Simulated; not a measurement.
The relaxed structure here is a generated cell of La: the first start was made by a random draw of sites in a space group, and the end was not matched to a known phase here, so it may be hypothetical. Known forms of La include space group No. 194.

One stationary structure of La. Level of theory: r2SCAN (plane waves to 500 eV, PAW, scalar-relativistic).

```
CELL_PARAMETERS angstrom
     -2.29414     2.29414     3.35644
      2.29414    -2.29414     3.35644
      2.29414     2.29414    -3.35644
ATOMIC_POSITIONS crystal
  La 0.73052 0.73052 0.00000
  La 0.26948 0.26948 0.00000
```

Q: Determine the symmetry and give the standard cell with its independent sites.

A: Space group I4/mmm (No. 139); a = b = 4.5883 Å, c = 6.7129 Å, α = β = γ = 90.00°

| atom | site | symmetry | x | y | z |
|---|---|---|---|---|---|
| La | 4e | 4mm | 0.0000 | 0.0000 | 0.2695 |

Q: Give the shortest distances between elements (the closest pairs, up to four, under 3.6 Å).

A: La–La 3.09 Å.

| Quantity | Result |
|---|---|
| Volume per atom | 35.33 Å³ |
| Density | 6.53 g/cm³ |
| Band gap | zero (metallic) |
| Density of states at the Fermi level | about 1.9 states/eV/atom (0.05 eV Fermi–Dirac broadening, 14×14×14 k-mesh) |

No spin polarisation in the result.

The run could not lose the symmetry of its start, so the end can be a saddle point.
